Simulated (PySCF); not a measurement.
A molecule has these computed properties:

```
Item                                                                                                 Value
----------------------------------------------------------------------------------------------  ----------
orbital gap (M06-2X/def2-TZVPD, PySCF; gas phase, geometry B3LYP-D3(BJ)/def2-TZVP)                 6.79 eV
highest occupied level (M06-2X/def2-TZVPD, PySCF; gas phase, geometry B3LYP-D3(BJ)/def2-TZVP)    -15.52 eV
orbital gap (PBE0/def2-TZVPD, PySCF; gas phase, geometry r2SCAN-D4/def2-TZVP)                      5.49 eV
mean static polarisability (PBE/def2-TZVPD, PySCF; gas phase, geometry B3LYP-D3(BJ)/def2-TZVP)  34.7 bohr³
highest occupied level (PBE/def2-TZVPD, PySCF; gas phase, geometry B3LYP-D3(BJ)/def2-TZVP)       -13.91 eV
orbital gap (PBE/def2-TZVPD, PySCF; gas phase, geometry B3LYP-D3(BJ)/def2-TZVP)                    3.65 eV
mean static polarisability (r2SCAN/def2-TZVPD, PySCF; gas phase, geometry r2SCAN-D4/def2-TZVP)  34.7 bohr³
highest occupied level (r2SCAN/def2-TZVPD, PySCF; gas phase, geometry r2SCAN-D4/def2-TZVP)       -14.03 eV
orbital gap (r2SCAN/def2-TZVPD, PySCF; gas phase, geometry r2SCAN-D4/def2-TZVP)                    4.05 eV
```

Identify it.
A. CH3Zn+ (SMILES [CH3][Zn+])
B. H2SeZn (SMILES [ZnH][SeH])
C. C2H8Zr (SMILES [CH3][ZrH2][CH3])
D. OZn (SMILES [O]=[Zn])

A, CH3Zn+ (SMILES [CH3][Zn+]). The others differ: OZn (SMILES [O]=[Zn]) has orbital gap 0.60 eV (PBE/def2-TZVPD, PySCF; gas phase, geometry PBE0-D3(BJ)/def2-TZVPD) and highest occupied level -5.76 eV (PBE/def2-TZVPD, PySCF; gas phase, geometry PBE0-D3(BJ)/def2-TZVPD); H2SeZn (SMILES [ZnH][SeH]) has highest occupied level -5.92 eV (PBE/def2-TZVPD, PySCF; gas phase, geometry PBE0-D3(BJ)/def2-TZVP) and orbital gap 4.28 eV (PBE/def2-TZVPD, PySCF; gas phase, geometry PBE0-D3(BJ)/def2-TZVP); C2H8Zr (SMILES [CH3][ZrH2][CH3]) has mean static polarisability 83.7 bohr³ (PBE/def2-TZVPD, PySCF; gas phase, geometry B3LYP-D3(BJ)/def2-SVP) and highest occupied level -6.55 eV (PBE/def2-TZVPD, PySCF; gas phase, geometry B3LYP-D3(BJ)/def2-SVP).
